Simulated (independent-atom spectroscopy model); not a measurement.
## X-ray reflectivity of Ru / GaN

Model calculation of the specular X-ray reflectivity by Parratt recursion with Névot-Croce roughness and Henke factors; no beam divergence or background; θ is the grazing angle of incidence, not 2θ. Photon energy 8047.8 eV; layers from the top.

| layer | density (g/cm³) | thickness (nm) | roughness of its top (nm) |
| --- | --- | --- | --- |
| Ru | 11.58 | 6.1 | 0.32 |
| GaN | 6.15 | substrate | 0.18 |

(θ (°), log₁₀ R): (0.100, -0.01), (0.150, -0.02), (0.200, -0.03), (0.250, -0.04), (0.300, -0.06), (0.350, -0.16), (0.400, -0.29), (0.450, -0.43), (0.500, -0.59), (0.550, -0.78), (0.600, -1.01), (0.650, -1.27), (0.700, -1.58), (0.750, -1.94), (0.800, -2.36), (0.850, -2.74), (0.900, -2.78), (0.950, -2.63), (1.000, -2.51), (1.050, -2.45), (1.100, -2.44), (1.150, -2.48), (1.200, -2.56), (1.250, -2.68), (1.300, -2.84), (1.350, -3.05), (1.400, -3.32), (1.450, -3.66), (1.500, -4.01), (1.550, -4.10), (1.600, -3.90), (1.650, -3.70), (1.700, -3.56), (1.750, -3.49), (1.800, -3.47), (1.850, -3.49), (1.900, -3.55), (1.950, -3.66), (2.000, -3.80), (2.050, -4.00), (2.100, -4.27), (2.150, -4.65), (2.200, -5.11), (2.250, -5.21), (2.300, -4.85), (2.350, -4.58), (2.400, -4.40), (2.450, -4.31), (2.500, -4.27), (2.550, -4.27), (2.600, -4.31), (2.650, -4.40), (2.700, -4.53), (2.750, -4.72), (2.800, -4.98), (2.850, -5.37), (2.900, -6.04), (2.950, -6.69), (3.000, -5.82), (3.050, -5.40)

The reflectivity stays below one half from 0.45° on. Away from its ends the grid shows 4 minima deeper than 0.02 in log₁₀ R, and log₁₀ R is -5.4 at 3.05°.
